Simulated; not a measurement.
Relaxed-ion elastic tensor of AlIr (rock salt, Fm-3m) in GPa (Voigt order), the unnamed program at the PBEsol level (PAW); density 11.65 g/cm³, 15.62 Å³ per atom.

```
  345   78.7   78.7    0.0    0.0    0.0
 78.7    345   78.7    0.0    0.0    0.0
 78.7   78.7    345    0.0    0.0    0.0
  0.0    0.0    0.0  -87.9    0.0    0.0
  0.0    0.0    0.0    0.0  -87.9    0.0
  0.0    0.0    0.0    0.0    0.0  -87.9
```

Task: Is the crystal mechanically stable?

Result: No: the smallest eigenvalue of C is -87.9 GPa.

The start of the workflow was typed in or built on a structure type; neither database checked (COD, Materials Project) lists it. Its standing as an ambient phase is unchecked. The cell was relaxed with PBEsol under the symmetry of its start. At this level the phase is mechanically unstable. No spin polarisation was allowed. As this level gives no gap, shear constants depend on the k-mesh and smearing (Fermi–Dirac, 0.1 eV here). Scalar-relativistic: spin–orbit coupling is off unless named, which matters more the heavier the elements.

Potentials: the earlier of the program's two PAW sets. The files were generated under PBE; for other functionals the program regenerates the frozen cores, and for LDA and PBEsol the local potential too.
